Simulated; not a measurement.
**Polymorphs of TbCl**

Level of theory: DFT PBE, scalar-relativistic, plane waves, PAW, and for the lanthanide a 4f-in-core norm-conserving potential. Settings: cutoff 690 eV, Γ-centred meshes spaced at most about 0.3 Å⁻¹, and about 0.25 Å⁻¹ or finer for metals (2π included), Gaussian smearing. No spin polarisation.

The zero of energy is the elements' standard structures at the same level (Cl₂ as a molecule); no fitted shifts are applied.

All energies are static (0 K, no zero-point motion). Larger cells and other orderings weren't all tried, so the list isn't exhaustive.

Invented guesses were relaxed alike, and ends that match in structure were merged. ΔE counts from the first row. Coordination counts Cl atoms around Tb (those within 1.25 times the shortest such distance or 1.15 times the sum of covalent radii, 1.27 where that leaves under three). The ends were matched against large subsets of the Crystallography Open Database and the Materials Project, so a missing match doesn't prove that a structure is unreported.

| # | reached from | type and space group | atoms | Å³/atom | coordination | ΔE (meV/atom) | gap on mesh (eV) | in databases |
| --- | --- | --- | --- | --- | --- | --- | --- | --- |
| 1 | random cell | P6/mmm (No. 191) | 2 | 31.5 | Tb 2 | 0 | 0.00 | no match |
| 2 | ErN type (Fm-3m) | rock salt, Fm-3m (No. 225) | 2 | 21.9 | Tb 6 | 111 | 0.00 | no match |
| 3 | random cell | P4/mmm (No. 123) | 2 | 33.6 | Tb 2 | 138 | 0.00 | no match |
| 4 | NdAu type (Pm-3m) | caesium chloride, Pm-3m (No. 221) | 2 | 21.3 | Tb 8 | 232 | 0.00 | no match |
| 5 | AlSb type (F-43m) | zinc blende, F-43m (No. 216) | 2 | 30.4 | Tb 4 | 264 | 0.00 | no match |

The lowest: Space group P6/mmm (No. 191), hexagonal, a = 3.724 Å, c = 5.246 Å. Around Tb lie 2 Cl at 2.62 Å; Cl has 2 Tb at 2.62 Å. Its energy over the elements is −1.17 eV/atom. It lies below the elements, which doesn't yet make it stable against other compounds or structures. An observed structure of this formula, if there is one, may be missing.

```yaml
crystal:
  lattice:
    - [3.72397, 0.00000, 0.00000]
    - [-1.86199, 3.22506, 0.00000]
    - [0.00000, 0.00000, 5.24625]
  atoms:
    - { symbol: Tb, position: [0.00000, 0.00000, 0.00000] }
    - { symbol: Cl, position: [0.00000, 0.00000, 0.50000] }
```

The second: Space group Fm-3m (No. 225), cubic, a = 5.592 Å. Around Tb lie 6 Cl at 2.80 Å; Cl is surrounded by 6 Tb at 2.80 Å. Counting Cl atoms around Tb, the first has Tb 2 and the second has Tb 6. Cells relaxed within their symmetry can be saddle points.

```
Tb Cl
1.0
     0.00000    2.79604    2.79604
     2.79604    0.00000    2.79604
     2.79604    2.79604    0.00000
Tb Cl
1 1
Direct
  0.50000 0.50000 0.50000
  0.00000 0.00000 0.00000
```

Some types were kept out of the candidates beforehand, so the set may lack a known form.

The lanthanide is trivalent by construction, without f bands, f moments or other valences. The reference runs of the other elements, and any phases without the lanthanide, used 420 eV, which shifts energies against them by under 10 meV/atom. The lanthanide's reference is the lowest of its hcp, dhcp and fcc cells.
